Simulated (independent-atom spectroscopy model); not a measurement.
X-ray reflectivity of InP / GaAs

Model calculation of the specular X-ray reflectivity by Parratt recursion with Névot-Croce roughness and Henke factors; no beam divergence or background; θ is the grazing angle of incidence, not 2θ. Photon energy 8047.8 eV; layers from the top.

| layer | density (g/cm³) | thickness (nm) | roughness of its top (nm) |
| --- | --- | --- | --- |
| InP | 4.44 | 4.63 | 0.51 |
| GaAs | 5.32 | substrate | 0.87 |

(θ (°), log₁₀ R): (0.100, -0.02), (0.150, -0.04), (0.200, -0.05), (0.250, -0.08), (0.300, -0.18), (0.350, -1.12), (0.400, -1.62), (0.450, -1.97), (0.500, -2.22), (0.550, -2.41), (0.600, -2.55), (0.650, -2.67), (0.700, -2.78), (0.750, -2.88), (0.800, -2.99), (0.850, -3.10), (0.900, -3.22), (0.950, -3.34), (1.000, -3.47), (1.050, -3.60), (1.100, -3.73), (1.150, -3.86), (1.200, -3.99), (1.250, -4.11), (1.300, -4.23), (1.350, -4.34), (1.400, -4.43), (1.450, -4.52), (1.500, -4.60), (1.550, -4.68), (1.600, -4.75), (1.650, -4.83), (1.700, -4.91), (1.750, -5.00), (1.800, -5.08), (1.850, -5.17), (1.900, -5.26), (1.950, -5.36), (2.000, -5.45), (2.050, -5.55), (2.100, -5.65), (2.150, -5.74), (2.200, -5.83), (2.250, -5.93), (2.300, -6.02), (2.350, -6.11), (2.400, -6.20), (2.450, -6.29), (2.500, -6.38), (2.550, -6.47)

The reflectivity stays below one half from 0.35° on. Away from its ends the grid shows no minima deeper than 0.02 in log₁₀ R, and log₁₀ R is -6.5 at 2.55°.
